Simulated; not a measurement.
Total density of states per atom from PBEsol (plane waves, PAW), in 0.25 eV bins, energy from the Fermi level:

```json
[
 {"E (eV)": "-7.85", "states/eV/atom": "0.00"},
 {"E (eV)": "-7.60", "states/eV/atom": "0.00"},
 {"E (eV)": "-7.35", "states/eV/atom": "0.03"},
 {"E (eV)": "-7.10", "states/eV/atom": "0.19"},
 {"E (eV)": "-6.85", "states/eV/atom": "0.41"},
 {"E (eV)": "-6.60", "states/eV/atom": "0.38"},
 {"E (eV)": "-6.35", "states/eV/atom": "0.35"},
 {"E (eV)": "-6.10", "states/eV/atom": "0.40"},
 {"E (eV)": "-5.85", "states/eV/atom": "0.34"},
 {"E (eV)": "-5.60", "states/eV/atom": "0.33"},
 {"E (eV)": "-5.35", "states/eV/atom": "0.41"},
 {"E (eV)": "-5.10", "states/eV/atom": "0.33"},
 {"E (eV)": "-4.85", "states/eV/atom": "0.27"},
 {"E (eV)": "-4.60", "states/eV/atom": "0.36"},
 {"E (eV)": "-4.35", "states/eV/atom": "0.50"},
 {"E (eV)": "-4.10", "states/eV/atom": "0.38"},
 {"E (eV)": "-3.85", "states/eV/atom": "0.33"},
 {"E (eV)": "-3.60", "states/eV/atom": "0.36"},
 {"E (eV)": "-3.35", "states/eV/atom": "0.40"},
 {"E (eV)": "-3.10", "states/eV/atom": "0.45"},
 {"E (eV)": "-2.85", "states/eV/atom": "0.47"},
 {"E (eV)": "-2.60", "states/eV/atom": "0.50"},
 {"E (eV)": "-2.35", "states/eV/atom": "0.52"},
 {"E (eV)": "-2.10", "states/eV/atom": "0.48"},
 {"E (eV)": "-1.85", "states/eV/atom": "0.54"},
 {"E (eV)": "-1.60", "states/eV/atom": "0.47"},
 {"E (eV)": "-1.35", "states/eV/atom": "0.54"},
 {"E (eV)": "-1.10", "states/eV/atom": "0.58"},
 {"E (eV)": "-0.85", "states/eV/atom": "0.59"},
 {"E (eV)": "-0.60", "states/eV/atom": "0.52"},
 {"E (eV)": "-0.35", "states/eV/atom": "0.34"},
 {"E (eV)": "-0.10", "states/eV/atom": "0.24"},
 {"E (eV)": "0.15", "states/eV/atom": "0.11"},
 {"E (eV)": "0.40", "states/eV/atom": "0.07"},
 {"E (eV)": "0.65", "states/eV/atom": "0.07"},
 {"E (eV)": "0.90", "states/eV/atom": "0.13"},
 {"E (eV)": "1.15", "states/eV/atom": "0.26"},
 {"E (eV)": "1.40", "states/eV/atom": "0.31"},
 {"E (eV)": "1.65", "states/eV/atom": "0.25"},
 {"E (eV)": "1.90", "states/eV/atom": "0.32"},
 {"E (eV)": "2.15", "states/eV/atom": "0.29"},
 {"E (eV)": "2.40", "states/eV/atom": "0.28"},
 {"E (eV)": "2.65", "states/eV/atom": "0.33"},
 {"E (eV)": "2.90", "states/eV/atom": "0.40"},
 {"E (eV)": "3.15", "states/eV/atom": "0.47"},
 {"E (eV)": "3.40", "states/eV/atom": "0.56"},
 {"E (eV)": "3.65", "states/eV/atom": "0.64"},
 {"E (eV)": "3.90", "states/eV/atom": "0.55"},
 {"E (eV)": "4.15", "states/eV/atom": "0.68"},
 {"E (eV)": "4.40", "states/eV/atom": "0.71"},
 {"E (eV)": "4.65", "states/eV/atom": "0.75"}
]
```

Question: Pick the material that matches.
(A) AlCo, CsCl type
(B) GaSb, NiAs type
(C) InP, P6_3mc (In on 2b, P on 2b, In on 2a, P on 2a)
(D) AlP, NiAs type

Answer: D, AlP, NiAs type. Within 0.5 eV of the Fermi level: P 3p 72 %, Al 3s 12 %, Al 3p 12 %. Projections are on Löwdin-orthogonalised atomic valence shells; empty p or d shells of many metals are not among them.

Space group P6_3/mmc (NiAs type). The start of the workflow was typed in or built on a structure type; neither database checked (COD, Materials Project) lists it. It is not the phase usual at ambient conditions (space group No. 216). The PBEsol relaxation kept the symmetry of its start; of distortions, only those at the zone centre were tested.

Potentials: the earlier of the program's two PAW sets. The files were generated under PBE; for other functionals the program regenerates the frozen cores, and for LDA and PBEsol the local potential too.
